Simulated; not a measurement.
hypothetical YSi (rock salt)

```yaml
crystal:
  lattice:
    - [0.00000, 5.74332, 5.74332]
    - [2.87166, 0.00000, 2.87166]
    - [2.87166, 2.87166, 0.00000]
  atoms:
    - { symbol: Si, position: [0.00000, 0.00000, 0.00000] }
    - { symbol: Si, position: [0.50000, 0.00000, 0.00000] }
    - { symbol: Y, position: [0.25000, 0.50000, 0.50000] }
    - { symbol: Y, position: [0.75000, 0.50000, 0.50000] }
```

The atoms are displaced by Q × the pattern below (from a DFPT mode at L = (0.5, 0.0, 0.0), largest move 1; Q in Å), at fixed cell. (q is in reciprocal vectors of the primitive cell; the cell shown is doubled to hold the pattern.)

| atom | x | y | z |
|---|---|---|---|
| Y3 | -0.577 | 0.577 | 0.577 |
| Y4 | 0.577 | -0.577 | -0.577 |

Atoms not listed stay in place.

These are PBEsol (plane waves to 420 eV, PAW, scalar-relativistic) values and carry that method's errors. k mesh 7×14×14 (Γ-centred), Fermi-Dirac smearing 0.05 eV. The energy includes the smearing's −TS. Compression counts positive. With partly filled bands, energies and forces of such displacements shift with the k mesh and the smearing. YSi is run without spin polarisation. YSi was placed on the rocksalt prototype; in this space group it isn't among the measured cells at hand, so it is a hypothetical phase, unless it forms under other conditions. YSi was relaxed with its symmetry unable to fall. The zero of ΔE is the undisplaced structure.

What ΔE (eV/cell) and P (GPa) does the calculation give at Q (Å) = -0.050, -0.033, -0.017, 0.017, 0.083, 0.100?


| Q (Å) | ΔE (eV/cell) | P (GPa) |
|---|---|---|
| -0.050 | 0.017 | 0.1 |
| -0.033 | 0.008 | 0.0 |
| -0.017 | 0.002 | 0.0 |
| 0.017 | 0.002 | 0.0 |
| 0.083 | 0.049 | 0.3 |
| 0.100 | 0.070 | 0.4 |

(A displaced cell: forces are minus the slopes of the energy, force constants its curvatures, and phonons follow from these.)
